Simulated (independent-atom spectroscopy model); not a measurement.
**AlInSb₂: X-ray fluorescence**

Material: AlInSb₂, density 4.963 g/cm³ (from a DFT-relaxed cell). Simulated primary fluorescence of a thick homogeneous sample (Sherman equation, xraylib cascade cross sections); no secondary enhancement or detector response. Only a fixed set of main lines is modelled (Kα, Kβ; from Sc Lℓ, Lη, Lα, Lβ1-4,6,15, Lγ1-3; from Gd Mα and Mβ, which are rough), and Siegbahn partners within 80 eV are merged at their weighted mean. Lines under 1 keV or 0.3 % are left out.

Conditions: 12 keV photons, incidence 90°, take-off 30° from the surface.

```csv
energy (keV),assignment,relative intensity,depth (μm)
2.905,In Lℓ,0.87,1.4
3.112,In Lη,0.34,1.6
3.188,Sb Lℓ,2.8,1.7
3.286,"In Lα1,2",31.0,1.8
3.437,Sb Lη,1.3,2.0
3.487,In Lβ1,15.4,2.1
3.559,"In Lβ3,4",6.4,2.2
3.604,"Sb Lα1,2",100.0,2.3
3.714,"In Lβ2,15",4.5,2.4
3.844,Sb Lβ1,40.1,1.7
3.915,"Sb Lβ3,4",22.6,1.8
3.922,In Lγ1,1.5,1.8
3.980,Sb Lβ6,0.54,1.6
4.101,"Sb Lβ2,15",9.4,1.7
4.160,"In Lγ2,3",0.59,1.1
4.349,Sb Lγ1,3.3,1.1
4.600,"Sb Lγ2,3",2.7,1.1
```

The depth is the 1/e sampling depth of each line in this geometry.

Task: How do the shares of the listed intensity compare with the atomic fractions?

Result: Sb: 75.1 % of the intensity, 50.0 % of the atoms; In: 24.9 % of the intensity, 25.0 % of the atoms. Excitation, fluorescence yield and absorption in the matrix differ from line to line. No peak is listed for Al (not excited, outside the range or under the cut).
